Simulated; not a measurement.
CoLi₄Nb₆O₁₈ in space group P3 (No. 143; Pearson symbol hP29), r²SCAN in a plane-wave PAW code, all energies at zero smearing, with the estimated change up to a 700 eV cutoff added, with one set of potentials and settings (totals compare only within such a set). Cell of 29 atoms (1 Co, 4 Li, 6 Nb, 18 O): -43599.788 eV.

| element | reference phase | E (eV/atom) |
|---|---|---|
| Co | Fm-3m, 1 atoms in the cell, spin-polarised | -5131.5584 |
| Li | Fm-3m, 1 atoms in the cell | -205.1371 |
| Nb | Im-3m, 1 atoms in the cell | -4563.6321 |
| O | C2/m, 4 atoms in the cell, spin-polarised | -566.0281 |

Formation energy per atom, worked out: (-43599.788 − 1×(-5131.5584) − 4×(-205.1371) − 6×(-4563.6321) − 18×(-566.0281))/29 = -2.668 eV/atom (-257 kJ per mol of atoms), at 0 K, without zero-point energy or fitted corrections.

The start of the workflow was typed in or built on a structure type; neither database checked (COD, Materials Project) lists it. Whether it is the stable phase at ambient conditions was not checked. Symmetry was held in the r²SCAN relaxation; whether a distortion lowers the energy is not shown. The final state is ferromagnetic, the only order run, not a proven ground state. Other orbital occupations within this spin state were not tried. No Hubbard U is applied. The references are the lowest solids computed at this level, not always the standard phases (solids in place of the gases).

Potentials: the later of the program's two PAW sets.
